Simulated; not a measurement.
Each is relaxed and computed with an electronic-structure code at the r²SCAN level (PAW). Which is the only metal?
(A) Ba3In2O5F2, I4/mmm (Pearson symbol tI24)
(B) LaSi2Ni2, I4/mmm (La on 2a, Si on 4e, Ni on 4d)
(C) SiO2, P4_2/nmc (Si on 2a, O on 4d)
(D) SiC2N4, Pn-3m (Si on 2a, C on 4c, N on 8e)

B, LaSi2Ni2, I4/mmm (La on 2a, Si on 4e, Ni on 4d). LaSi2Ni2: metal; Ba3In2O5F2: gap 2.42 eV (indirect); SiC2N4: gap 4.82 eV; SiO2: gap 5.93 eV (indirect). Constructed cells (a structure type filled with these elements, in neither database checked): SiO2, P4_2/nmc (Si on 2a, O on 4d). Not the usual ambient phase: SiO2, P4_2/nmc (Si on 2a, O on 4d). Standing as an ambient phase not checked: LaSi2Ni2, I4/mmm (La on 2a, Si on 4e, Ni on 4d); Ba3In2O5F2, I4/mmm (Pearson symbol tI24); SiC2N4, Pn-3m (Si on 2a, C on 4c, N on 8e). All cells were relaxed under the symmetry of their starts (and spin orders); stability against distortions was not tested throughout. Rows with no word on spin ran without spin polarisation. Scalar-relativistic: spin–orbit coupling is off unless named, which matters more the heavier the elements.

Potentials: the later of the program's two PAW sets.
